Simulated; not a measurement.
**Question.** Each is relaxed and computed with PBE in a plane-wave PAW code. Which is the only metal?
(A) SiO2, rutile
(B) NiO, nearly rock salt
(C) Si2Ni, I4/mcm (Si on 8h, Ni on 4a)
(D) SiC, Pm-3n (Si on 6c, C on 6d)

**Answer.** C, Si2Ni, I4/mcm (Si on 8h, Ni on 4a). Si2Ni: metal; NiO: gap 0.94 eV (indirect); SiC: gap 1.88 eV (indirect); SiO2: gap 5.04 eV (direct). Spin orders computed, not proven ground states: NiO, nearly rock salt antiferromagnetic. Constructed cells (a structure type filled with these elements, in neither database checked): Si2Ni, I4/mcm (Si on 8h, Ni on 4a). Typed or built starts, not in the databases checked: SiC, Pm-3n (Si on 6c, C on 6d). Not the usual ambient phase: Si2Ni, I4/mcm (Si on 8h, Ni on 4a); SiC, Pm-3n (Si on 6c, C on 6d); SiO2, rutile. Began spin-polarised and lost the moments: Si2Ni, I4/mcm (Si on 8h, Ni on 4a). All cells were relaxed under the symmetry of their starts (and spin orders); stability against distortions was not tested throughout. No Hubbard U is applied.

Potentials: the later of the program's two PAW sets.
